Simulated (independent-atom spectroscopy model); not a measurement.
# Angle-resolved photoemission from 3.2 nm Ti on MgO

Calculated: angle-resolved photoelectron peak ratio of a uniform film on a substrate, with effective attenuation lengths from TPP-2M inelastic mean free paths (nominal band gaps) corrected for elastic scattering by the single-scattering albedo, Dirac-Hartree-Slater cross sections, magic-angle geometry in the dipole approximation. Angles are from the surface normal. Film Ti (4.01 g/cm³) on MgO (3.58 g/cm³), photon energy 9251.7 eV, peaks Ti 1s (film) and Mg 1s (substrate).

Attenuation lengths: 6.68 nm for the film peak in the film, 11.5 nm for the substrate peak in the film and 12.8 nm in the substrate.

The ratio is R = R∞·[1 − exp(−d/(L_f cos θ))]/exp(−d/(L_s cos θ)), with L_f and L_s the first two lengths and R∞ = 4.928 the ratio of the bulk signals, which holds the third.

```
emission angle (°)  film/substrate ratio
                 0                  2.48
                10                  2.52
                20                  2.65
                30                  2.89
                40                  3.29
                45                  3.59
                50                  3.99
                55                  4.53
```
